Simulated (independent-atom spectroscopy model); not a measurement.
Model calculation of the specular X-ray reflectivity by Parratt recursion with Névot-Croce roughness and Henke factors; no beam divergence or background; θ is the grazing angle of incidence, not 2θ. Photon energy 8047.8 eV (λ = 1.5406 Å).

Question: A film of Ni lies on GaAs (density 5.32 g/cm³, roughness 0.57 nm). What thickness, density and surface roughness give this curve?

```csv
θ (°),log₁₀ R
0.08,0.00
0.11,-0.01
0.14,-0.01
0.17,-0.01
0.2,-0.01
0.23,-0.01
0.26,-0.02
0.29,-0.02
0.32,-0.03
0.35,-0.04
0.38,-0.09
0.41,-0.76
0.44,-0.68
0.47,-1.09
0.5,-1.55
0.53,-1.21
0.56,-1.46
0.59,-2.08
0.62,-1.81
0.65,-1.68
0.68,-1.96
0.71,-2.47
0.74,-2.24
0.77,-2.07
0.8,-2.24
0.83,-2.69
0.86,-2.69
0.89,-2.43
0.92,-2.45
0.95,-2.76
0.98,-3.08
1.01,-2.84
1.04,-2.70
1.07,-2.83
1.1,-3.19
1.13,-3.27
1.16,-3.03
1.19,-2.98
1.22,-3.18
1.25,-3.49
```

Answer: The curve was made with thickness 29.5 nm, density 8.41 g/cm³ and roughness 0.25 nm. In a fit the fringe spacing fixes the thickness, the fringe contrast, and the critical angle where the film's is the higher one, the density, and the decay at high angle the roughness. Three successive clear minima on this grid, from 0.86° to 1.13°, give λ/(2Δsin θ) ≈ 33 nm without a refraction correction.
